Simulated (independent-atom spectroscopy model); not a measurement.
X-ray reflectivity of Al / La / Si

Model calculation of the specular X-ray reflectivity by Parratt recursion with Névot-Croce roughness and Henke factors; no beam divergence or background; θ is the grazing angle of incidence, not 2θ. Photon energy 17479.3 eV; layers from the top.

| layer | density (g/cm³) | thickness (nm) | roughness of its top (nm) |
| --- | --- | --- | --- |
| Al | 2.51 | 10.8 | 0.57 |
| La | 5.47 | 2.09 | 0.52 |
| Si | 2.33 | substrate | 0.44 |

| θ (°) | log₁₀ R |
| --- | --- |
| 0.09 | -0.01 |
| 0.13 | -0.84 |
| 0.17 | -4.19 |
| 0.21 | -1.92 |
| 0.25 | -1.99 |
| 0.29 | -2.66 |
| 0.33 | -3.53 |
| 0.37 | -2.83 |
| 0.41 | -2.86 |
| 0.45 | -3.37 |
| 0.49 | -4.16 |
| 0.53 | -3.65 |
| 0.57 | -3.61 |
| 0.61 | -4.04 |
| 0.65 | -5.00 |
| 0.69 | -4.56 |
| 0.73 | -4.44 |
| 0.77 | -4.85 |
| 0.81 | -6.29 |
| 0.85 | -5.64 |
| 0.89 | -5.46 |
| 0.93 | -6.01 |
| 0.97 | -6.81 |
| 1.01 | -6.13 |
| 1.05 | -6.32 |
| 1.09 | -7.82 |
| 1.13 | -6.56 |
| 1.17 | -6.28 |
| 1.21 | -6.51 |
| 1.25 | -7.03 |
| 1.29 | -6.82 |
| 1.33 | -6.67 |
| 1.37 | -6.87 |
| 1.41 | -7.28 |
| 1.45 | -7.32 |
| 1.49 | -7.26 |
| 1.53 | -7.46 |
| 1.57 | -7.86 |
| 1.61 | -8.03 |
| 1.65 | -8.03 |
| 1.69 | -8.26 |
| 1.73 | -8.69 |
| 1.77 | -8.89 |
| 1.81 | -8.91 |

The reflectivity stays below one half from 0.13° on. Away from its ends the grid shows 9 minima deeper than 0.02 in log₁₀ R, and log₁₀ R is -8.9 at 1.81°. Above the critical angle this step would barely resolve the fastest fringes.
